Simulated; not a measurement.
**CaAs2F12 — ⁷⁵As nuclear quadrupole resonance**

Cell: a Materials Project structure (computed, not necessarily an observed phase), taken as it stands.

```cif
data_CaAs2F12
_symmetry_space_group_name_H-M 'P-4m2'
_symmetry_Int_Tables_number 115
_cell_length_a 5.3380
_cell_length_b 5.3380
_cell_length_c 7.5320
_cell_angle_alpha 90.000
_cell_angle_beta 90.000
_cell_angle_gamma 90.000
loop_
_atom_site_label
_atom_site_type_symbol
_atom_site_symmetry_multiplicity
_atom_site_Wyckoff_symbol
_atom_site_fract_x
_atom_site_fract_y
_atom_site_fract_z
Ca Ca 1 a 0.0000 0.0000 0.0000
As As 2 g 0.0000 0.5000 0.2491
F4 F 8 l 0.2632 0.2249 0.7682
F8 F 2 g 0.0000 0.5000 0.4739
F10 F 2 g 0.0000 0.5000 0.0109
```

One atom of each set is listed.

Computed with an electronic-structure code: DFT, PBE, plane waves and PAW, scalar-relativistic, 420 eV cutoff, Γ-centred 4×4×3 k-points, Fermi–Dirac smearing 0.02 eV.

⁷⁵As: I = 3/2, Q = 311.0 mb (year-2017 value). Static lattice, zero field.

Question: At which frequencies do the ⁷⁵As NQR lines lie?

Answer: For I = 3/2 there is one line, ν = (|C_Q|/2)(1 + η²/3)^½.

| site | atoms | V_zz (10²¹ V/m²) | C_Q (MHz) | η | line frequencies (MHz) |
| --- | --- | --- | --- | --- | --- |
| As | 2 | 1.91 | 14.4 | 0.63 | 7.65 |

At this cell the principal stresses reach 5 GPa in size with PBE, which can matter for small gradients. The largest force is 0.5 eV/Å, so the atoms aren't at the calculated equilibrium and relaxing them would move these values.

Cost: a run of the calculation behind this (15 atoms in its input) took 27 s of wall time on one thread of Arm Neoverse V1. Command: `dft run input.yaml --threads 1 --pin off --max-ram 2560MiB --backend cpu --events-out ev --progress --plain --runs-dir out`. The host was shared with other jobs. The program was a development build.
